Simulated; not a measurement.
YbSi2Rh2:
Space group I4/mmm (No. 139); a = b = 4.0424 Å, c = 9.9368 Å, α = β = γ = 90.00°

```csv
atom,site,symmetry,x,y,z
Yb,2a,4/mmm,0.0000,0.0000,0.0000
Si,4e,4mm,0.0000,0.0000,0.3758
Rh,4d,-4m2,0.0000,0.5000,0.2500
```
(The calculation used a cell of 5 atoms; values per cell refer to that cell.)

Relaxed with r²SCAN.

Task: Tabulate the valence density and the electron localisation function along the shortest Si–Si contact (2.47 Å), r²SCAN in a plane-wave PAW code.

Result: 

| distance from Si (Å) | density (e/Å³) | ELF |
|---|---|---|
| 0.25 | 0.10 | 0.32 |
| 0.37 | 0.18 | 0.26 |
| 0.49 | 0.28 | 0.38 |
| 0.62 | 0.39 | 0.58 |
| 0.74 | 0.45 | 0.75 |
| 0.86 | 0.47 | 0.83 |
| 0.99 | 0.47 | 0.86 |
| 1.11 | 0.46 | 0.86 |
| 1.23 | 0.46 | 0.86 |
| 1.36 | 0.46 | 0.86 |
| 1.48 | 0.47 | 0.86 |
| 1.60 | 0.47 | 0.83 |
| 1.73 | 0.45 | 0.75 |
| 1.85 | 0.39 | 0.58 |
| 1.97 | 0.28 | 0.38 |
| 2.10 | 0.18 | 0.26 |
| 2.22 | 0.10 | 0.32 |

The density is the valence pseudo-density with augmentation charge, so density and ELF within about 1 Å of a nucleus are not all-electron values.

The first step of the workflow began from a Materials Project structure, measured or hypothetical; the Crystallography Open Database copy checked does not list it. Whether it is the stable phase at ambient conditions was not checked. The r²SCAN relaxation kept the symmetry of its start; its stability against distortions is not shown here. The run is not spin-polarised. The 4f shell is in the valence. No Hubbard U is applied. Spin–orbit coupling is left out wherever it is not named.

Potentials: the later of the program's two PAW sets.
